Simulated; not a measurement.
Cs2AgBiBr6:
```cif
data_AgBiBr6Cs2
_chemical_formula_sum 'Bi1 Ag1 Cs2 Br6'
_space_group_name_H-M_alt 'P 1'
_space_group_IT_number 1
_cell_length_a 7.77485
_cell_length_b 7.77485
_cell_length_c 7.77485
_cell_angle_alpha 60.000
_cell_angle_beta 60.000
_cell_angle_gamma 60.000
loop_
_space_group_symop_operation_xyz
  'x, y, z'
loop_
_atom_site_label
_atom_site_type_symbol
_atom_site_fract_x
_atom_site_fract_y
_atom_site_fract_z
_atom_site_occupancy
Bi1 Bi 0.00000 0.00000 0.00000 1
Ag1 Ag 0.50000 0.50000 0.50000 1
Cs1 Cs 0.25000 0.25000 0.25000 1
Cs2 Cs 0.75000 0.75000 0.75000 1
Br1 Br 0.25550 0.74450 0.25550 1
Br2 Br 0.25550 0.74450 0.74450 1
Br3 Br 0.74450 0.25550 0.74450 1
Br4 Br 0.74450 0.25550 0.25550 1
Br5 Br 0.25550 0.25550 0.74450 1
Br6 Br 0.74450 0.74450 0.25550 1
```

Relaxed with LDA.

Problem. Decompose the optical modes at the zone centre into irreducible representations, and say which are infrared and Raman allowed.

Solution. Point group m-3m: Γ_opt = A1g + Eg + T1g + 4T1u + 2T2g + T2u. Infrared: T1u. Raman: A1g, Eg, T2g.

Problem. Assign frequencies (DFPT, plane-wave PAW LDA; without the LO–TO term).

Solution. T1g 22i, T2g 34, T1u 34, T2u 38, T1u 50, T2g 64, T1u 111, Eg 146, T1u 163, A1g 188 cm⁻¹.

Space group Fm-3m. The LDA relaxation kept the symmetry of its start; of distortions, only those at the zone centre were tested, and some modes there are weakly imaginary. No spin polarisation was allowed. Spin–orbit coupling is left out wherever it is not named.

Potentials: the later of the program's two PAW sets.
